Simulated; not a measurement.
MoP (CsCl type, Pm-3m) at seven volumes, DFT-PBEsol with PAW potentials, scaled uniformly. One row is withheld.

| V (Å³/atom) | P (GPa) |
|---|---|
| 11.972 | 29.76 |
| 12.367 | 18.17 |
| 12.761 | ? |
| 13.156 | 0.00 |
| 13.551 | -7.07 |
| 13.945 | -13.06 |
| 14.340 | -18.13 |

Question: Fit the shown pressures and predict the withheld one.

Answer: P = (3/2)B₀(x^(7/2) − x^(5/2))[1 + (3/4)(B′ − 4)(x − 1)] with x = (V₀/V)^(2/3). Least squares on the six rows gives V₀ = 13.156 Å³/atom, B₀ = 255 GPa, B′ = 4.48. At V = 12.761, x = 1.0205 and P = 8.32 GPa. The run itself gave 8.34 GPa.

A made-up cell: these elements were put on the sites of a structure type; neither database checked (COD, Materials Project) lists it. COD files the formula under space group No. 187, so this cell is another polymorph or a model. Its standing as an ambient phase is unchecked. The PBEsol relaxation kept the symmetry of its start; of distortions, only those at the zone centre were tested. The run is not spin-polarised.

Potentials: the earlier of the program's two PAW sets. The files were generated under PBE; for other functionals the program regenerates the frozen cores, and for LDA and PBEsol the local potential too.
